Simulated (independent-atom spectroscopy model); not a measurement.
# Angle-resolved photoemission from 0.64 nm TaN on InP

Calculated: angle-resolved photoelectron peak ratio of a uniform film on a substrate, with effective attenuation lengths from TPP-2M inelastic mean free paths (nominal band gaps) corrected for elastic scattering by the single-scattering albedo, Dirac-Hartree-Slater cross sections, magic-angle geometry in the dipole approximation. Angles are from the surface normal. Film TaN (13.75 g/cm³) on InP (4.81 g/cm³), photon energy 1253.6 eV, peaks Ta 4d5/2 (film) and In 3d5/2 (substrate).

Attenuation lengths: 1.19 nm for the film peak in the film, 0.998 nm for the substrate peak in the film and 1.61 nm in the substrate.

The ratio is R = R∞·[1 − exp(−d/(L_f cos θ))]/exp(−d/(L_s cos θ)), with L_f and L_s the first two lengths and R∞ = 0.9423 the ratio of the bulk signals, which holds the third.

```csv
emission angle (°),film/substrate ratio
0,0.744
10,0.760
20,0.812
30,0.913
40,1.10
45,1.24
50,1.45
55,1.75
```
